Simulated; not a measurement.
The relaxed structure here is a generated cell of TiAl3: the first start was made by placing the elements on the sites of a structure type, and the end was not matched to a known phase here, so it may be hypothetical. Known forms of TiAl3 include space group No. 139.

A relaxed structure of TiAl3. Space group P6₃22 (No. 182). All values below come from r2SCAN (plane waves to 500 eV, PAW, scalar-relativistic).

```cif
data_Al6Ti2
_chemical_formula_sum 'Al6 Ti2'
_space_group_name_H-M_alt 'P 1'
_space_group_IT_number 1
_cell_length_a 7.51015
_cell_length_b 7.51015
_cell_length_c 2.85439
_cell_angle_alpha 90.000
_cell_angle_beta 90.000
_cell_angle_gamma 120.000
loop_
_space_group_symop_operation_xyz
  'x, y, z'
loop_
_atom_site_label
_atom_site_type_symbol
_atom_site_fract_x
_atom_site_fract_y
_atom_site_fract_z
_atom_site_occupancy
Al1 Al 0.31497 0.00000 0.00000 1
Al2 Al 0.31497 0.31497 0.50000 1
Al3 Al 0.00000 0.31497 0.00000 1
Al4 Al 0.68503 0.00000 0.50000 1
Al5 Al 0.68503 0.68503 0.00000 1
Al6 Al 0.00000 0.68503 0.50000 1
Ti1 Ti 0.33333 0.66667 0.25000 1
Ti2 Ti 0.66667 0.33333 0.75000 1
```

```yaml
volume_per_atom: 17.43 Å³
band_gap: zero (metallic)
Density of states at the Fermi level: about 0.85 states/eV/atom (0.05 eV Fermi–Dirac broadening, 7×7×16 k-mesh)
shortest_distances: Al–Ti 2.67 Å; Al–Al 2.76 Å; Ti–Ti 2.85 Å
k-mesh: 7×7×16
```

No spin polarisation in the result. A magnetic state may lie lower.

The run could not lose the symmetry of its start, so the end can be a saddle point.
